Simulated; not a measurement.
CeAs:
```
CeAs
1.0
    0.00000     2.93918     2.93918
    2.93918     0.00000     2.93918
    2.93918     2.93918     0.00000
Ce As
1 1
Direct
  0.00000   0.00000   0.00000
  0.50000   0.50000   0.50000
```
Starting moments (μB, in the order of the atoms Ce As): 0.6 0.0.

Relaxed with PBEsol.

Task: Map the valence electron density (e/Å³), cut off at 2 and with negative values set to 0, on the plane through (0.000, 0.000, 0.000) spanned by u = [1, 0, 0] and v = [0, 1, -1] in lattice vectors, from plane-wave PAW PBEsol.

Result: x is the fraction of u, y of v (the angle between them is 90°; rows are the nearest grid lines); atoms in the plane: Ce at (0.00, 0.00), As at (0.50, 0.50).
```
y \ x   0.000  0.0952  0.190  0.286  0.381  0.476  0.524  0.619  0.714  0.810  0.905   1.00
------  -----  ------  -----  -----  -----  -----  -----  -----  -----  -----  -----  -----
1.00    0.000    1.21   1.80  0.365  0.109  0.084  0.084  0.109  0.365   1.80   1.21  0.000
0.905    1.21    2.00   1.33  0.308  0.132  0.117  0.117  0.132  0.308   1.33   2.00   1.21
0.857    2.00    2.00  0.907  0.270  0.168  0.166  0.166  0.168  0.270  0.907   2.00   2.00
0.762   0.861   0.647  0.347  0.269  0.330  0.398  0.398  0.330  0.269  0.347  0.647  0.861
0.714   0.365   0.309  0.253  0.317  0.491  0.667  0.667  0.491  0.317  0.253  0.309  0.365
0.619   0.109   0.132  0.229  0.490   1.67   2.00   2.00   1.67  0.490  0.229  0.132  0.109
0.524   0.084   0.117  0.251  0.666   2.00   2.00   2.00   2.00  0.666  0.251  0.117  0.084
0.476   0.084   0.117  0.251  0.666   2.00   2.00   2.00   2.00  0.666  0.251  0.117  0.084
0.381   0.109   0.132  0.229  0.490   1.67   2.00   2.00   1.67  0.490  0.229  0.132  0.109
0.286   0.365   0.309  0.253  0.317  0.491  0.667  0.667  0.491  0.317  0.253  0.309  0.365
0.238   0.861   0.647  0.347  0.269  0.330  0.398  0.398  0.330  0.269  0.347  0.647  0.861
0.143    2.00    2.00  0.907  0.270  0.168  0.166  0.166  0.168  0.270  0.907   2.00   2.00
0.0952   1.21    2.00   1.33  0.308  0.132  0.117  0.117  0.132  0.308   1.33   2.00   1.21
0.000   0.000    1.21   1.80  0.365  0.109  0.084  0.084  0.109  0.365   1.80   1.21  0.000
```

The density is the valence pseudo-density with augmentation charge, so density and ELF within about 1 Å of a nucleus are not all-electron values. At the Ce site the pseudo-density is negative (−4.67 e/Å³), so the 0.000 there is a clipped value, not an absence of electrons.

Space group Fm-3m (rock salt). The workflow started from an entry of the Crystallography Open Database (COD). Its standing as an ambient phase is unchecked. The cell was relaxed with PBEsol under the symmetry of its start; its stability against distortions is not shown here. The final state is ferromagnetic, chosen from 3 collinear starts compared on coarse meshes (ties went to the first, and starts can fall back to one state), not a proven ground state. The 4f shell is in the valence, and the state reached may lie above the lowest one. No Hubbard U is applied. Scalar-relativistic: spin–orbit coupling is off unless named, which matters more the heavier the elements.

Potentials: the later of the program's two PAW sets.
